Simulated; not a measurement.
Co3Mo:
```
CELL_PARAMETERS angstrom
      5.03913     0.00000     0.00000
     -2.51956     4.36401     0.00000
      0.00000     0.00000     4.03013
ATOMIC_POSITIONS crystal
  Co 0.83818 0.67636 0.25000
  Co 0.16182 0.32364 0.75000
  Co 0.16182 0.83818 0.75000
  Co 0.83818 0.16182 0.25000
  Co 0.32364 0.16182 0.25000
  Co 0.67636 0.83818 0.75000
  Mo 0.33333 0.66667 0.25000
  Mo 0.66667 0.33333 0.75000
```
The run started spin-polarised and ended ferrimagnetic, with the Mo moments opposite to those of Co.

Relaxed with PBEsol. Special points in fractions of this cell's reciprocal vectors: Γ (0.000, 0.000, 0.000); M (0.500, 0.000, 0.000); K (0.333, 0.333, 0.000); A (0.000, 0.000, 0.500); L (0.500, 0.000, 0.500); H (0.333, 0.333, 0.500).

### Question
List the band energies nearest the Fermi level at these points for PBEsol in a plane-wave PAW code.

### Answer
In eV from the Fermi level; about four levels below and three above (degenerate sets whole), none deeper than 8.9 eV; points with the same levels are listed once.

| k | below | above |
|---|---|---|
| Γ ↑ | -1.17 -1.17 -1.17 -0.10 | 0.05 0.07 0.53 |
| M ↑ | -0.94 -0.88 -0.36 -0.06 | 0.04 0.40 0.50 |
| K ↑ | -1.07 -1.07 -0.74 -0.74 -0.08 | 0.43 0.43 0.65 |
| A ↑ | -0.45 -0.45 -0.45 -0.45 -0.01 -0.01 | 0.50 0.50 0.50 0.50 |
| L ↑ | -1.02 -1.02 -0.29 -0.29 | 0.45 0.45 0.46 0.46 |
| H ↑ | -1.01 -1.01 -0.20 -0.20 | 0.49 0.49 0.64 0.64 |
| Γ ↓ | -1.28 -1.28 -0.99 -0.90 -0.90 | 0.31 0.49 0.50 |
| M ↓ | -0.86 -0.63 -0.57 -0.07 | 0.17 0.38 0.57 |
| K ↓ | -0.79 -0.79 -0.37 -0.37 | 0.37 0.65 0.65 |
| A ↓ | -0.13 -0.13 -0.13 -0.13 | 0.41 0.41 0.68 0.68 0.68 0.68 |
| L ↓ | -0.88 -0.88 -0.86 -0.86 | 0.08 0.08 0.68 0.68 |
| H ↓ | -0.96 -0.96 -0.96 -0.96 -0.82 -0.82 | 0.22 0.22 0.76 0.76 |

Space group P6_3/mmc. The workflow started from a Materials Project entry (that database holds measured and hypothetical structures alike); the Crystallography Open Database files this formula in space group No. 194, but the cells were not matched. Its standing as an ambient phase is unchecked. The PBEsol relaxation kept the symmetry of its start; its stability against distortions is not shown here. Magnetic state: ferrimagnetic, the only order run, not a proven ground state. Spin–orbit coupling is left out wherever it is not named.

Potentials: the later of the program's two PAW sets.
